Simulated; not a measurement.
Rb2NiO2:
```yaml
crystal:
  lattice:
    - [-2.07667, 2.07667, 6.54455]
    - [2.07667, -2.07667, 6.54455]
    - [2.07667, 2.07667, -6.54455]
  atoms:
    - { symbol: Rb, position: [0.34774, 0.34774, 0.00000] }
    - { symbol: Rb, position: [0.65226, 0.65226, 0.00000] }
    - { symbol: Ni, position: [0.00000, 0.00000, 0.00000] }
    - { symbol: O, position: [0.87133, 0.87133, 0.00000] }
    - { symbol: O, position: [0.12867, 0.12867, 0.00000] }
```

Relaxed with r²SCAN. The run started spin-polarised and ended ferromagnetic, with 2.0 μB per cell. Special points in fractions of this cell's reciprocal vectors: Γ (0.000, 0.000, 0.000); X (0.000, 0.000, 0.500); P (0.250, 0.250, 0.250); N (0.000, 0.500, 0.000); M (0.500, 0.500, -0.500); S (0.275, 0.725, -0.275); S0 (-0.275, 0.275, 0.275); R (-0.050, 0.050, 0.500); G (0.500, 0.500, -0.050).

Task: List the band energies nearest the valence-band maximum at these points for r²SCAN in a plane-wave PAW code.

Result: In eV from the valence-band maximum; about four levels below and three above (degenerate sets whole), none deeper than 8.9 eV; points with the same levels are listed once.

```csv
k,below,above
Γ ↑,-1.52 -1.22 -0.26 -0.26,3.29 5.46 6.58
X ↑,-1.45 -0.39 -0.31 -0.31,4.06 4.85 6.28
P ↑,-1.45 -0.39 -0.31 -0.31,4.38 4.38 6.60
N ↑,-1.56 -0.89 -0.63 -0.47,4.15 5.82 6.40
M ↑,-1.52 -1.47 -0.28 -0.28,4.83 4.84 5.19
S ↑,-1.56 -0.91 -0.64 -0.47,4.22 5.79 6.37
R ↑,-1.46 -0.43 -0.33 -0.31,4.10 4.84 6.30
Γ ↓,-1.11 -1.11 -1.04 -0.58 -0.39,2.08 2.08 3.57
X ↓,-1.26 -0.51 -0.29 0.00,1.99 2.06 4.07
P ↓,-1.30 -1.30 -0.51 -0.29 0.00,2.02 2.02 4.43 4.43
N ↓,-1.42 -0.84 -0.44 -0.24,1.80 1.95 4.24
M ↓,-1.04 -1.04 -0.58 -0.39,2.09 2.09 4.94
S ↓,-1.40 -0.85 -0.44 -0.25,1.80 1.95 4.30
R ↓,-1.26 -0.51 -0.30 -0.04,1.97 2.06 4.12
```

Space group I4/mmm. The workflow started from a Materials Project entry (that database holds measured and hypothetical structures alike); the Crystallography Open Database files this formula in space group No. 139, but the cells were not matched. Whether it is the stable phase at ambient conditions was not checked. The r²SCAN relaxation kept the symmetry of its start; its stability against distortions is not shown here. Magnetic state: ferromagnetic, the only order run, not a proven ground state. The cell computed holds one magnetic atom, so no antiferromagnetic order was within reach. Other orbital occupations within this spin state were not tried. No Hubbard U is applied. Spin–orbit coupling is left out wherever it is not named.

Potentials: the later of the program's two PAW sets.
